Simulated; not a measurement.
YbSe (rock salt, Fm-3m) under volume change, r²SCAN (plane waves, PAW), scaled uniformly.

```csv
V (Å³/atom),E − E(relaxed) (meV/atom),P (GPa)
22.472,40.9,6.42
23.213,17.1,3.92
23.954,4.0,1.80
24.695,0.0,-0.01
25.436,…,…
26.177,14.0,-2.86
26.917,…,…
```

Q: Some entries are withheld; supply them.

A: 
- 26.917, E − E(relaxed) (meV/atom): 29.9
- 26.917, P (GPa): -3.99
- 25.436, E − E(relaxed) (meV/atom): 3.7
- 25.436, P (GPa): -1.55

Q: What does a third-order Birch–Murnaghan fit give for V₀, B₀ and B′?

A: V₀ = 24.69 Å³/atom, B₀ = 55.6 GPa, B′ = 4.3.

The workflow started from an entry of the Crystallography Open Database (COD). Its standing as an ambient phase is unchecked. The r²SCAN relaxation kept the symmetry of its start; whether a distortion lowers the energy is not shown. The workflow began spin-polarised and lost its moments. The 4f shell is in the valence. No Hubbard U is applied, and the relaxed cell comes out as a metal with the Yb 4f bands at the Fermi level, whereas real YbSe is a semiconductor at ambient pressure. The fitted V₀ also lies below the measured 26.09 Å³/atom filed in COD, so these values describe this metallic state. With r²SCAN, the program's default PAW potentials can themselves close the gaps of f compounds, so the metallic state and the small volume can't be put down to the functional alone. Spin–orbit coupling is left out wherever it is not named.

Potentials: the later of the program's two PAW sets.
